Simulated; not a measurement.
AlNi3:
```
AlNi3
1.0
    3.51922     0.00000     0.00000
    0.00000     3.51922     0.00000
    0.00000     0.00000     3.51922
Al Ni
1 3
Direct
  0.00000   0.00000   0.00000
  0.00000   0.50000   0.50000
  0.50000   0.00000   0.50000
  0.50000   0.50000   0.00000
```
The run is spin-polarised and ferromagnetic, with small parallel moments of about 0.25 μB on each Ni and almost none on Al.

Relaxed with PBEsol. Special points in fractions of this cell's reciprocal vectors: Γ (0.000, 0.000, 0.000); X (0.000, 0.500, 0.000); M (0.500, 0.500, 0.000); R (0.500, 0.500, 0.500).

**Question.** List the band energies nearest the Fermi level at these points for PBEsol in a plane-wave PAW code.

**Answer.** In eV from the Fermi level; about four levels below and three above (degenerate sets whole), none deeper than 8.9 eV; … stands for higher levels left out; points with the same levels are listed once.

| k | below | above |
|---|---|---|
| Γ ↑ | -0.24 -0.05 -0.05 -0.05 | 0.82 0.82 0.82 |
| X ↑ | -1.21 -1.07 -0.50 -0.05 | 5.61 5.61 5.66 5.66 |
| M ↑ | -1.25 -1.01 -0.98 -0.59 | 0.90 0.90 8.26 8.26 |
| R ↑ | -0.34 -0.23 -0.23 -0.23 | 3.64 … |
| Γ ↓ | -1.21 -1.21 -1.21 -0.37 -0.37 | 0.03 0.36 0.36 0.36 |
| X ↓ | -0.97 -0.97 -0.84 -0.30 | 0.36 5.67 5.67 |
| M ↓ | -1.12 -0.79 -0.63 -0.45 | 1.18 1.18 8.30 8.30 |
| R ↓ | -1.18 -1.18 -1.18 -0.91 -0.91 -0.35 | 0.12 0.12 0.12 |

Space group Pm-3m (Cu3Au type). The PBEsol relaxation kept the symmetry of its start. Spin order of the final state: ferromagnetic, the only order run, not a proven ground state.

Potentials: the earlier of the program's two PAW sets. The files were generated under PBE; for other functionals the program regenerates the frozen cores, and for LDA and PBEsol the local potential too.
